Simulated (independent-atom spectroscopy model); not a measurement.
## X-ray reflectivity of Ga₂O₃ / Si

Simulated: specular X-ray reflectivity by Parratt recursion with Névot-Croce roughness and Henke factors; no beam divergence or background; θ is the grazing angle of incidence, not 2θ. Photon energy 8047.8 eV; layers from the top.

```
layer  density (g/cm³)  thickness (nm)  roughness of its top (nm)
Ga₂O₃             5.75            3.49                       0.67
   Si             2.33       substrate                       0.13
```

(θ (°), log₁₀ R): (0.100, -0.01), (0.150, -0.01), (0.200, -0.03), (0.250, -0.47), (0.300, -0.78), (0.350, -1.01), (0.400, -1.20), (0.450, -1.36), (0.500, -1.52), (0.550, -1.68), (0.600, -1.83), (0.650, -1.98), (0.700, -2.13), (0.750, -2.29), (0.800, -2.46), (0.850, -2.63), (0.900, -2.81), (0.950, -3.01), (1.000, -3.23), (1.050, -3.47), (1.100, -3.74), (1.150, -4.08), (1.200, -4.50), (1.250, -5.13), (1.300, -6.06), (1.350, -5.37), (1.400, -4.91), (1.450, -4.67), (1.500, -4.52), (1.550, -4.44), (1.600, -4.39), (1.650, -4.38), (1.700, -4.38), (1.750, -4.40), (1.800, -4.43), (1.850, -4.48), (1.900, -4.54), (1.950, -4.61), (2.000, -4.69), (2.050, -4.77)

The reflectivity stays below one half from 0.25° on. Away from its ends the grid shows 1 minimum deeper than 0.02 in log₁₀ R, and log₁₀ R is -4.8 at 2.05°.
